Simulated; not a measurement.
Te (P3_221), relaxed with r²SCAN+D4 (plane waves, PAW): a = 4.517 Å, b = 4.517 Å, c = 5.924 Å, α = 90.00°, β = 90.00°, γ = 120.00°.

* **gap (eV)**: 0.41

Problem. The same phase is relaxed and computed with PBE in the same code. What are the cell and these values now?

Solution. a = b = 4.524 Å, c = 5.951 Å, α = β = 90.00°, γ = 120.00°.

* **gap (eV)**: 0.21

Not the usual ambient phase: Te, P3_221 (Te on 3a). Weakly bound layers, chains or molecules computed without a dispersion correction, so cells and soft constants are ill determined: Te, P3_221 (Te on 3a) with PBE. All cells were relaxed under the symmetry of their starts (and spin orders); stability against distortions was not tested throughout. Scalar-relativistic: spin–orbit coupling is off unless named, which matters more the heavier the elements.

Potentials: the later of the program's two PAW sets.

The program is a plane-wave DFT code.
